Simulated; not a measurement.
WS₂ (P6_3/mmc) was relaxed and computed twice (plane waves, PAW), once with LDA and once with PBE+D3(BJ).

|  | run 1 | run 2 |
|---|---|---|
| cell | a = b = 3.1271 Å, c = 12.1576 Å, α = β = 90.00°, γ = 120.00° | a = b = 3.1541 Å, c = 12.1348 Å, α = β = 90.00°, γ = 120.00° |
| gap (eV) | 0.83 | 0.88 |
| ΔH_f (eV/atom) | -0.95 | -0.88 |
| electron conductivity mass (mₑ) | 0.47 | 0.50 |

Problem. Which run used which functional?

Solution. Run 1 is LDA, run 2 is PBE+D3(BJ).

Weakly bound layers, chains or molecules computed without a dispersion correction, so cells and soft constants are ill determined: WS2, P6_3/mmc (W on 2c, S on 4f) with LDA. All cells were relaxed under the symmetry of their starts (and spin orders); stability against distortions was not tested throughout. Rows with no word on spin ran without spin polarisation. Spin–orbit coupling is left out wherever it is not named.

Potentials: the earlier of the program's two PAW sets. The files were generated under PBE; for other functionals the program regenerates the frozen cores, and for LDA and PBEsol the local potential too.

The program is a plane-wave DFT code.

Formation energies count from the lowest solids of the elements computed at the same level, not from gases.
